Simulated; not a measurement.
Ta2NO2:
```xyz
5
Lattice="2.9662 0.0000 0.0000 -1.4831 2.5688 0.0000 0.0000 0.0000 36.0000" Properties=species:S:1:pos:R:3 pbc="T T F"
O      0.0000     0.0000    15.4651
Ta     1.4831     0.8563    16.6050
N      0.0000     0.0000    18.0000
Ta     0.0000     1.7126    19.3950
O      0.0000     0.0000    20.5349
```
The layer is periodic in x and y and isolated along z.

Relaxed with r²SCAN+D4.

Task: All from plane-wave PAW r²SCAN+D4, unless another level is named. Give the electronic character.

Result: metallic.

Task: Predict the work function.

Result: 6.27 eV.

Task: What about the gap with spin–orbit coupling?

Result: none.

Space group P-3m1 (M2XT2 MXene (hcp sites)-type). The layer was typed in or built on a layer type; whether it exists free-standing was not checked. The cell was relaxed with r²SCAN+D4 under the symmetry of its start; its stability against distortions is not shown here. The workflow began spin-polarised and lost its moments. Spin–orbit coupling is left out wherever it is not named.

Potentials: the later of the program's two PAW sets.
